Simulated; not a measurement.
Cs₂Ni₃S₄ in space group Fmmm (No. 69; Cs on 8i, Ni on 4a, Ni on 8e, S on 16m) under volume change, the unnamed program at the r²SCAN level (PAW), shape and atoms relaxed at each volume.

```json
[
 {"V (Å³/atom)": "22.333", "E − E(relaxed) (meV/atom)": "16.7", "P (GPa)": "2.79", "gap on the k-mesh (eV)": "1.17"},
 {"V (Å³/atom)": "23.069", "E − E(relaxed) (meV/atom)": "6.7", "P (GPa)": "1.61", "gap on the k-mesh (eV)": "1.17"},
 {"V (Å³/atom)": "23.805", "E − E(relaxed) (meV/atom)": "1.5", "P (GPa)": "0.72", "gap on the k-mesh (eV)": "1.16"},
 {"V (Å³/atom)": "24.541", "E − E(relaxed) (meV/atom)": "0.0", "P (GPa)": "0.00", "gap on the k-mesh (eV)": "1.16"},
 {"V (Å³/atom)": "25.277", "E − E(relaxed) (meV/atom)": "[?]", "P (GPa)": "[?]", "gap on the k-mesh (eV)": "[?]"},
 {"V (Å³/atom)": "26.014", "E − E(relaxed) (meV/atom)": "[?]", "P (GPa)": "[?]", "gap on the k-mesh (eV)": "[?]"},
 {"V (Å³/atom)": "26.750", "E − E(relaxed) (meV/atom)": "7.4", "P (GPa)": "-0.80", "gap on the k-mesh (eV)": "1.16"}
]
```

Problem. Some entries are withheld; supply them.

Solution. 
- 26.014, E − E(relaxed) (meV/atom): 3.9
- 26.014, P (GPa): -0.71
- 26.014, gap on the k-mesh (eV): 1.16
- 25.277, E − E(relaxed) (meV/atom): 1.1
- 25.277, P (GPa): -0.46
- 25.277, gap on the k-mesh (eV): 1.16

Problem. What does a third-order Birch–Murnaghan fit give for V₀, B₀ and B′?

Solution. V₀ = 24.58 Å³/atom, B₀ = 17.5 GPa, B′ = 11.9.

The first step of the workflow began from a Materials Project structure, measured or hypothetical; the Crystallography Open Database copy checked does not list it. Its standing as an ambient phase is unchecked. Symmetry was held in the r²SCAN relaxation; whether a distortion lowers the energy is not shown. The run is not spin-polarised. Scalar-relativistic: spin–orbit coupling is off unless named, which matters more the heavier the elements.

Potentials: the later of the program's two PAW sets.
